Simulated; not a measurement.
**From the elastic tensor of MnZn at 5 GPa (stress–strain coefficients) to moduli and sound speeds**

All numbers below come from an electronic-structure code, DFT PBEsol, scalar-relativistic, plane waves, PAW. Plane waves to 420 eV; Γ-centred k mesh 14×14×14; Gaussian smearing of 0.20 eV. Collinear spin, site moments 2.7, 0.0 μB.

The structure is cubic, space group Pm-3m (No. 221). Conventional cell: a = 2.905 Å, b = 2.905 Å, c = 2.905 Å, α = 90.00°, β = 90.00°, γ = 90.00°. Mn (site symmetry m-3m) is surrounded by 8 Zn at 2.52 Å. Zn (site symmetry m-3m) is surrounded by 8 Mn at 2.52 Å.

In a metal, frequencies and elastic constants depend on the k mesh and the smearing, soft modes and shear constants most. Other phases may be more stable at this pressure.

Relaxed-ion constants (GPa, on the Cartesian axes of the calculation):
```
184.8 154.7 154.7   0.0   0.0   0.0
154.7 184.8 154.7   0.0   0.0   0.0
154.7 154.7 184.8   0.0   0.0   0.0
  0.0   0.0   0.0 137.6   0.0   0.0
  0.0   0.0   0.0   0.0 137.6   0.0
  0.0   0.0   0.0   0.0   0.0 137.6
```

Density 8.154 g/cm³; 2 atoms in 24.50 Å³.

The values that follow are for a polycrystal of randomly turned grains, by Hill's mean where one number stands. In a crystal this anisotropic the Voigt and Reuss bounds lie far apart, so Hill's mean and the sound speeds and Debye temperature from it are rough.

With S = C⁻¹: B_V = (C11+C22+C33+2(C12+C13+C23))/9, G_V = (C11+C22+C33−C12−C13−C23+3(C44+C55+C66))/15, 1/B_R = S11+S22+S33+2(S12+S13+S23), 15/G_R = 4(S11+S22+S33−S12−S13−S23)+3(S44+S55+S66); Hill is their mean. Then v_l = √((B+4G/3)/ρ), v_t = √(G/ρ), v_m = [(2/v_t³+1/v_l³)/3]^(−1/3) and Θ = (ħ/k_B)·v_m·(6π²n/V)^(1/3) for n atoms in the volume V; E = 9BG/(3B+G), ν = (3B−2G)/(2(3B+G)) and A^U = 5G_V/G_R + B_V/B_R − 6.

```json
{
  "Bulk modulus, Voigt / Reuss / Hill": "164.7 / 164.7 / 164.7 GPa",
  "Shear modulus, Voigt / Reuss / Hill": "88.6 / 32.3 / 60.5 GPa",
  "Young's modulus": "162 GPa",
  "Poisson ratio": "0.337",
  "Pugh ratio B/G": "2.72",
  "Universal anisotropy index": "8.69",
  "Longitudinal and transverse sound speeds": "5485 and 2723 m/s",
  "Debye temperature from the mean sound speed": "395 K"
}
```

Cost: 1 run of about 3.2 core-minutes, on Arm Neoverse V1 (shared hosts).